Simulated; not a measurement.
Monolayer V2CF2 (M2XT2 MXene (fcc sites)-type, P-3m1 in the vacuum cell, 5 atoms) under equal strain ε along x and y, atoms relaxed, DFT-PBE with PAW potentials. Strained cells keep size and symmetry, so buckling is not allowed; words on stability below refer to the unstrained layer.

```
ε (%)  tension xx (N/m)
-----  ----------------
-4               -11.36
-2                    ?
0                  0.00
2                  4.43
4                  7.71
```

Q: Fit the shown tensions and predict the withheld one.

A: A parabola gives σ = 0.05 + 238.8ε + (-1168)ε² N/m, whose slope estimates C11 + C12. At ε = -0.02 that is -5.19 N/m. The run itself gave -5.23 N/m.

The layer was typed in or built on a layer type; whether it exists free-standing was not checked. The PBE relaxation kept the symmetry of its start; whether a distortion lowers the energy is not shown. The layer was run non-magnetic; whether a magnetic order, such as an antiferromagnetic one, lies lower and changes the tensions is not shown. No Hubbard U is applied.

Potentials: the later of the program's two PAW sets.
